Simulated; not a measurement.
GdIr3 (Pm-3m), the program, DFT, PBEsol, PAW with the program's default frozen-core files, scalar-relativistic.

Command: `dft run input.yaml --threads 2 --pin off --max-ram 6144MiB --backend cpu --events-out ev --progress --plain --runs-dir out`

```yaml
crystal:
  lattice:
    - [4.0564312367, 0.0, 0.0]
    - [0.0, 4.0564312367, 0.0]
    - [0.0, 0.0, 4.0564312367]
  atoms:
    - { symbol: Gd, position: [0.0, 0.0, 0.0], spin: 6.9, spin_axis: [0.0, 0.0, -1.0] }
    - { symbol: Ir, position: [0.0, 0.5, 0.5] }
    - { symbol: Ir, position: [0.5, 0.5, 0.0] }
    - { symbol: Ir, position: [0.5, 0.0, 0.5] }
magnetization:
  noncollinear: true
  spin_spiral: { q: [0.0, 0.375, 0.0] }
kpoints:
  mp_grid: { grid: [8, 8, 8], shift: [0.0, 0.5, 0.0] }
scf:
  occupations: { method: fermi_dirac, width: 0.05 }
  max_iter: 60
hamiltonian:
  xc: pbesol
  pseudopotentials: { kind: paw }
output:
  eigenvalues: false
```

**Question.** How does this run end?

**Answer.** The program refused the input. Moments along the rotation axis don't turn, so there is no spiral.
```
Error: inconsistent input (magnetization.spin_spiral, crystal.atoms[].spin_axis): no atom starts with a moment across z, which is what a spiral turns (a moment without a spin_axis starts along z); type a spin_axis across z, or at a slant to it for a cone
```

Time and hardware: the run behind this (4 atoms in its input) lasted 0.04 s of wall time on 2 threads of Arm Neoverse V1, with a peak memory of 0.052 GiB. The host was shared with other jobs. The program was a development build.
